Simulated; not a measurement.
# Relaxing RaHg2 in the AlB2-type structure

Method: PBEsol, scalar-relativistic; no spin polarisation; PAW, 600 eV, 8×8×8 k-mesh, Gaussian smearing of 0.05 eV. The datasets are the program's generated set soft_2.

This is a trial structure made by placing the elements on a prototype's sites, so it needn't be the stable form.

Starting cell:

```
Ra Hg
1.0
     4.88514    0.00000    0.00000
    -2.44257    4.23066    0.00000
     0.00000    0.00000    5.28945
Ra Hg
1 2
Direct
  0.00000 0.00000 0.00000
  0.33333 0.66667 0.50000
  0.66667 0.33333 0.50000
```

The runs in order:

```csv
run,level,k-mesh,kind,V (Å³/atom),P (GPa),E − E(final) (meV/atom),gap on the mesh (eV)
1,PBEsol,4×4×4,fixed cell,36.44,-1.1,–,metal
2,PBEsol,4×4×4,"shape and atoms relaxed, volume fixed",36.44,-2.0,–,metal
3,PBEsol,4×4×4,"shape and atoms relaxed, volume fixed",35.95,-1.9,–,metal
4,PBEsol,4×4×4,"shape and atoms relaxed, volume fixed",34.15,-0.5,–,metal
5,PBEsol,4×4×4,"shape and atoms relaxed, volume fixed",33.56,0.0,–,metal
6,PBEsol,8×8×8,"shape and atoms relaxed, volume fixed",33.56,-0.7,1.7,metal
7,PBEsol,8×8×8,"shape and atoms relaxed, volume fixed",33.41,-0.5,1.2,metal
8,PBEsol,8×8×8,"shape and atoms relaxed, volume fixed",32.84,0.0,0.0,metal
```

At this volume the pressure is -0.04 GPa.

The final structure (symmetry read at 0.01 Å). It takes space group P6/mmm (No. 191, hexagonal). Conventional cell: a = 5.126 Å, b = 5.126 Å, c = 4.328 Å, α = 90.00°, β = 90.00°, γ = 120.00°. Ra (site symmetry 6/mmm) has 12 Hg at 3.67 Å as nearest neighbours. Hg (site symmetry -6m2) has 3 Hg at 2.96 Å as nearest neighbours. (Neighbours are counted to 15 % beyond the shortest distance.)

At the final geometry the gap, band path included, is zero (metallic). The equation of state gives B0 = 28 GPa. The runs in the table took roughly 4 core-minutes.

Scalar-relativistic only: spin–orbit splittings of the heavy atoms' levels are missing.
